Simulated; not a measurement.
hypothetical In2Pt (cubic Laves, MgCu2 type)

```
In2Pt
1.0
    0.00000     3.97319     3.97319
    3.97319     0.00000     3.97319
    3.97319     3.97319     0.00000
In Pt
4 2
Direct
  0.62500   0.62500   0.62500
  0.12500   0.62500   0.62500
  0.62500   0.12500   0.62500
  0.62500   0.62500   0.12500
  0.25000   0.25000   0.25000
  0.00000   0.00000   0.00000
```

The slice is a {100} plane (indices of the conventional cell) through the point (0.625, 0.625, 0.125) (fractional), spanned by u = [100] and v = [0 1 -1] in vectors of this cell: u (5.62 Å) and v (5.62 Å, at 90° to u). It covers one period; positions are fractions (u, v).

The numbers are results of PBEsol (plane waves to 420 eV, PAW, scalar-relativistic), not measurements. k mesh 10×10×10. Near the nuclei the fields are pseudised (PAW); where an atom keeps semicore shells as valence, they peak there. In2Pt is run without spin polarisation. In2Pt was placed on the given prototype; in this space group it isn't among the measured cells at hand, so it is a hypothetical phase, unless it forms under other conditions. In2Pt was relaxed with its symmetry unable to fall. Spin-orbit coupling is left out, though Pt is heavy.

Q: What is the ELF at the midpoint of the shortest In–In line in this plane (2.81 Å)?

A: 0.31.

Q: What is the valence density on the shortest In–In line in this plane (2.81 Å), at its midpoint?

A: 0.27 e/Å³.

Q: Predict the map of the electron localisation function (ELF) on the slice.

A: 
```
|xx056444333333333444650x|
|x03654544445554444545730|
|456645545556665554554665|
|665555556677777665555556|
|666665556778987765556666|
|888765556789998765556788|
|666665556778987765556666|
|665555556677777665555556|
|456645545556665554554665|
|x03654544445554444545730|
|xx056444333333333444650x|
|xxx5644433333333344465xx|
|xx056444333333333444650x|
|x03754544445554444545630|
|456645545556665554554665|
|665555556677777665555556|
|666665556778987765556666|
|888765556789998765556788|
|666665556778987765556666|
|665555556677777665555556|
|456645545556665554554665|
|x03754544445554444545630|
|xx056444333333333444650x|
|xxx5644433333333344465xx|
```
Scale: ten equal steps from 0.08 (start of '0') to 0.36 (end of '9'), in the order '0123456789'. Values: electron localisation function (ELF). The map has 24 points along u (one character each, u = 0 at the left) and 24 along v (v = 0 in the bottom row). Points within 0.5 Å of a nucleus are blanked (x), as the pseudised field means little there.
